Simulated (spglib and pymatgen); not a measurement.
**TaSe2: one structure**

```yaml
crystal:
  lattice:
    - [3.47663, 0.00000, 0.00000]
    - [-1.73832, 3.01085, 0.00000]
    - [0.00000, 0.00000, 13.41839]
  atoms:
    - { symbol: Ta, position: [0.00000, 0.00000, 0.25000] }
    - { symbol: Ta, position: [0.00000, 0.00000, 0.75000] }
    - { symbol: Se, position: [0.33333, 0.66667, 0.37409] }
    - { symbol: Se, position: [0.66667, 0.33333, 0.62591] }
    - { symbol: Se, position: [0.66667, 0.33333, 0.87409] }
    - { symbol: Se, position: [0.33333, 0.66667, 0.12591] }
```

Question: Compute the reciprocal basis b1, b2, b3 (a_i·b_j = 2π δ_ij).

Answer: rows in 1/Å:
```
1.8073  1.0434  0.0000
0.0000  2.0868  0.0000
0.0000  0.0000  0.4683
```

Zone volume 1.766 Å⁻³.

Question: Reduce the Γ-centred 11×11×3 Monkhorst–Pack mesh by symmetry and time reversal: how many points are left?

Answer: 32 of 363.

Question: Give a standard band path and its points in this reciprocal basis.

Answer: This is not unique; one that fits is the path of Hinuma et al. (seekpath, lattice type hP2): Γ–M, M–K, K–Γ, Γ–A, A–L, L–H, H–A, L–M, H–K.

| point | k1 | k2 | k3 |
|---|---|---|---|
| Γ | 0.0000 | 0.0000 | 0.0000 |
| M | 0.5000 | 0.0000 | 0.0000 |
| K | 0.3333 | 0.3333 | 0.0000 |
| A | 0.0000 | 0.0000 | 0.5000 |
| L | 0.5000 | 0.0000 | 0.5000 |
| H | 0.3333 | 0.3333 | 0.5000 |

The structure is the DFT-relaxed one (GGA, GGA+U or r2SCAN) of Materials Project entry mp-500. Analysis: spglib and pymatgen, 0.01 Å.
